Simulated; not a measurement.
YOF:
```cif
data_F2O2Y2
_chemical_formula_sum 'Y2 O2 F2'
_space_group_name_H-M_alt 'P 1'
_space_group_IT_number 1
_cell_length_a 6.55637
_cell_length_b 6.55637
_cell_length_c 6.55637
_cell_angle_alpha 33.123
_cell_angle_beta 33.123
_cell_angle_gamma 33.123
loop_
_space_group_symop_operation_xyz
  'x, y, z'
loop_
_atom_site_label
_atom_site_type_symbol
_atom_site_fract_x
_atom_site_fract_y
_atom_site_fract_z
_atom_site_occupancy
Y1 Y 0.74180 0.74180 0.74180 1
Y2 Y 0.25820 0.25820 0.25820 1
O1 O 0.62119 0.62119 0.62119 1
O2 O 0.37881 0.37881 0.37881 1
F1 F 0.13043 0.13043 0.13043 1
F2 F 0.86957 0.86957 0.86957 1
```

Relaxed with LDA.

Q: Which orbitals make up the states near the band edges in DFT-LDA with PAW potentials?

A: Top 1 eV of the valence band: O 2p 82 %, Y 4d 8 %, F 2p 7 %. Bottom 1 eV of the conduction band: Y 4d 77 %, O 2p 15 %. Projections are on Löwdin-orthogonalised atomic valence shells; empty p or d shells of many metals are not among them.

Q: Tabulate the density of states.

A: States/eV per cell of 6 atoms, in 0.25 eV bins, energy from the valence-band maximum.

| E (eV) | total | Y 4d | F 2p | O 2p |
|---|---|---|---|---|
| -7.85 | 0.00 | 0.00 | 0.00 | 0.00 |
| -7.60 | 0.00 | 0.00 | 0.00 | 0.00 |
| -7.35 | 0.00 | 0.00 | 0.00 | 0.00 |
| -7.10 | 0.00 | 0.00 | 0.00 | 0.00 |
| -6.85 | 0.00 | 0.00 | 0.00 | 0.00 |
| -6.60 | 0.00 | 0.00 | 0.00 | 0.00 |
| -6.35 | 0.00 | 0.00 | 0.00 | 0.00 |
| -6.10 | 0.00 | 0.00 | 0.00 | 0.00 |
| -5.85 | 0.00 | 0.00 | 0.00 | 0.00 |
| -5.60 | 0.00 | 0.00 | 0.00 | 0.00 |
| -5.35 | 0.11 | 0.02 | 0.08 | 0.01 |
| -5.10 | 2.29 | 0.33 | 1.71 | 0.15 |
| -4.85 | 5.34 | 0.72 | 4.24 | 0.19 |
| -4.60 | 12.41 | 1.11 | 10.49 | 0.44 |
| -4.35 | 3.84 | 0.27 | 3.36 | 0.08 |
| -4.10 | 0.00 | 0.00 | 0.00 | 0.00 |
| -3.85 | 2.84 | 0.32 | 2.06 | 0.36 |
| -3.60 | 10.59 | 0.82 | 8.26 | 1.09 |
| -3.35 | 6.01 | 0.37 | 5.18 | 0.31 |
| -3.10 | 4.56 | 0.23 | 4.07 | 0.20 |
| -2.85 | 0.00 | 0.00 | 0.00 | 0.00 |
| -2.60 | 0.00 | 0.00 | 0.00 | 0.00 |
| -2.35 | 0.64 | 0.14 | 0.04 | 0.42 |
| -2.10 | 5.32 | 1.03 | 0.57 | 3.42 |
| -1.85 | 4.43 | 0.65 | 0.63 | 2.94 |
| -1.60 | 7.90 | 0.92 | 1.05 | 5.59 |
| -1.35 | 5.70 | 0.49 | 0.71 | 4.22 |
| -1.10 | 3.46 | 0.42 | 0.46 | 2.45 |
| -0.85 | 5.52 | 0.59 | 0.56 | 4.20 |
| -0.60 | 6.03 | 0.63 | 0.41 | 4.85 |
| -0.35 | 7.18 | 0.41 | 0.34 | 6.16 |
| -0.10 | 1.82 | 0.07 | 0.03 | 1.66 |
| 0.15 | 0.00 | 0.00 | 0.00 | 0.00 |
| 0.40 | 0.00 | 0.00 | 0.00 | 0.00 |
| 0.65 | 0.00 | 0.00 | 0.00 | 0.00 |
| 0.90 | 0.00 | 0.00 | 0.00 | 0.00 |
| 1.15 | 0.00 | 0.00 | 0.00 | 0.00 |
| 1.40 | 0.00 | 0.00 | 0.00 | 0.00 |
| 1.65 | 0.00 | 0.00 | 0.00 | 0.00 |
| 1.90 | 0.00 | 0.00 | 0.00 | 0.00 |
| 2.15 | 0.00 | 0.00 | 0.00 | 0.00 |
| 2.40 | 0.00 | 0.00 | 0.00 | 0.00 |
| 2.65 | 0.00 | 0.00 | 0.00 | 0.00 |
| 2.90 | 0.00 | 0.00 | 0.00 | 0.00 |
| 3.15 | 0.00 | 0.00 | 0.00 | 0.00 |
| 3.40 | 0.00 | 0.00 | 0.00 | 0.00 |
| 3.65 | 0.00 | 0.00 | 0.00 | 0.00 |
| 3.90 | 0.00 | 0.00 | 0.00 | 0.00 |
| 4.15 | 0.00 | 0.00 | 0.00 | 0.00 |
| 4.40 | 0.00 | 0.00 | 0.00 | 0.00 |
| 4.65 | 0.00 | 0.00 | 0.00 | 0.00 |
| 4.90 | 0.16 | 0.13 | 0.00 | 0.02 |
| 5.15 | 1.09 | 0.88 | 0.03 | 0.15 |
| 5.40 | 1.74 | 1.34 | 0.04 | 0.29 |
| 5.65 | 2.39 | 1.81 | 0.06 | 0.40 |
| 5.90 | 1.51 | 1.12 | 0.04 | 0.17 |
| 6.15 | 1.38 | 1.02 | 0.03 | 0.07 |
| 6.40 | 5.63 | 4.72 | 0.22 | 0.27 |
| 6.65 | 6.14 | 5.23 | 0.22 | 0.27 |
| 6.90 | 4.35 | 3.73 | 0.07 | 0.17 |
| 7.15 | 3.05 | 2.36 | 0.04 | 0.15 |
| 7.40 | 5.74 | 4.54 | 0.08 | 0.25 |
| 7.65 | 5.58 | 4.29 | 0.07 | 0.26 |
| 7.90 | 2.91 | 1.97 | 0.03 | 0.13 |
| 8.15 | 2.72 | 1.96 | 0.05 | 0.14 |
| 8.40 | 2.52 | 1.79 | 0.04 | 0.14 |
| 8.65 | 1.31 | 0.83 | 0.03 | 0.09 |
| 8.90 | 5.72 | 3.99 | 0.21 | 0.16 |
| 9.15 | 4.90 | 3.41 | 0.18 | 0.18 |
| 9.40 | 3.15 | 2.24 | 0.12 | 0.23 |
| 9.65 | 6.18 | 4.85 | 0.23 | 0.68 |

Space group R-3m. The workflow started from a Materials Project entry (that database holds measured and hypothetical structures alike); the Crystallography Open Database files this formula in space group No. 166, but the cells were not matched. Its standing as an ambient phase is unchecked. The LDA relaxation kept the symmetry of its start; whether a distortion lowers the energy is not shown. No spin polarisation was allowed. Spin–orbit coupling is left out wherever it is not named.

Potentials: the earlier of the program's two PAW sets. The files were generated under PBE; for other functionals the program regenerates the frozen cores, and for LDA and PBEsol the local potential too.
